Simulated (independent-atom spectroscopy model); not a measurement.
Model calculation of the angle-resolved photoelectron peak ratio of a uniform film on a substrate, with effective attenuation lengths from TPP-2M inelastic mean free paths (nominal band gaps) corrected for elastic scattering by the single-scattering albedo, Dirac-Hartree-Slater cross sections, magic-angle geometry in the dipole approximation. Angles are from the surface normal. Film HfO₂ (9.17 g/cm³) on Al₂O₃ (3.95 g/cm³), photon energy 1486.7 eV, peaks Hf 4d5/2 (film) and Al 2s (substrate).

Attenuation lengths: 1.70 nm for the film peak in the film, 1.80 nm for the substrate peak in the film and 2.81 nm in the substrate.

Question: The model is R = R∞·[1 − exp(−d/(L_f cos θ))]/exp(−d/(L_s cos θ)), with L_f and L_s the lengths of the film and substrate peaks in the film, and R∞ = 3.978 the ratio of the two bulk signals. How thick is the film?

```
emission angle (°)  film/substrate ratio
                 0                  4.87
                10                  4.98
                20                  5.32
                30                  6.00
                40                  7.25
                45                  8.24
                50                  9.66
                55                  11.8
```

Answer: d = 1.4 nm. At normal emission 1 − exp(−d/L_f) = 0.562 and exp(−d/L_s) = 0.459, which gives R ≈ 4.87.
